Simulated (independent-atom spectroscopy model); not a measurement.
# X-ray fluorescence of MgCrO₄

Material: MgCrO₄, density 3.296 g/cm³ (from a cell in the Crystallography Open Database). Calculated with the Sherman equation for a thick sample under monochromatic light: primary fluorescence only, ideal detector. Only a fixed set of main lines is modelled (Kα, Kβ; from Sc Lℓ, Lη, Lα, Lβ1-4,6,15, Lγ1-3; from Gd Mα and Mβ, which are rough), and Siegbahn partners within 80 eV are merged at their weighted mean. Lines under 1 keV or 0.3 % are left out.

Conditions: 40 keV photons, incidence 30°, take-off 60° from the surface.

```csv
energy (keV),assignment,relative intensity,depth (μm)
5.412,"Cr Kα1,2",100.0,36
5.947,"Cr Kβ1,3",16.7,46
```

The depth is the 1/e sampling depth of each line in this geometry.

No peak is listed for Mg, O: its lines are not excited, lie outside the range or fall under the cut.
